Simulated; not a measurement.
Mo:
```xyz
2
Lattice="3.1061 0.0000 0.0000 -1.5531 2.6900 0.0000 0.0000 0.0000 30.0000" Properties=species:S:1:pos:R:3 pbc="T T F"
Mo     0.0000     1.7933    14.1947
Mo     1.5531     0.8967    15.8053
```
Free-standing layer in the xy plane with vacuum along z and no interaction between images.

Relaxed with PBE.

Q: Decompose the optical modes at Γ and say which are infrared and Raman allowed.

A: Point group -3m: A1g + Eg. Infrared: none. Raman: A1g, Eg.

Q: Assign frequencies (DFPT, PBE in a plane-wave PAW code).

A: Eg 140, A1g 323 cm⁻¹.

Space group P-3m1 (buckled honeycomb). The layer was typed in or built on a layer type; whether it exists free-standing was not checked. The PBE relaxation kept the symmetry of its start; whether a distortion lowers the energy is not shown. The workflow began spin-polarised and lost its moments. As this level gives no gap, phonon frequencies hold no LO–TO term and depend on the k-mesh and smearing (Fermi–Dirac, 0.1 eV here).

Potentials: the later of the program's two PAW sets.
